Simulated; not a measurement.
With DFT-LDA with PAW potentials, TlI in the CsCl type structure (Pm-3m) relaxes to a = 4.063 Å. Tl has 8 nearest neighbours from 3.52 Å (cubic); I has 8 nearest neighbours from 3.52 Å (cubic). Against the elements it lies at -0.54 eV/atom, with no fitted shifts.

The Kohn–Sham gap is 1.09 eV (indirect). The valence maximum lies on the Γ–R line, 35 % of the way from Γ and the conduction minimum at R. The hole mass is 0.20, 1.3, 1.3 mₑ (principal values).

The bulk modulus is 28.2 GPa.

The first step of the workflow began from a Materials Project structure, measured or hypothetical; the Crystallography Open Database files this formula in space group No. 221, but the cells were not matched. Its standing as an ambient phase is unchecked. Symmetry was held in the LDA relaxation; its stability against distortions is not shown here. The references are the lowest solids computed at this level, not always the standard phases. Spin–orbit coupling is left out wherever it is not named.

Potentials: the later of the program's two PAW sets.
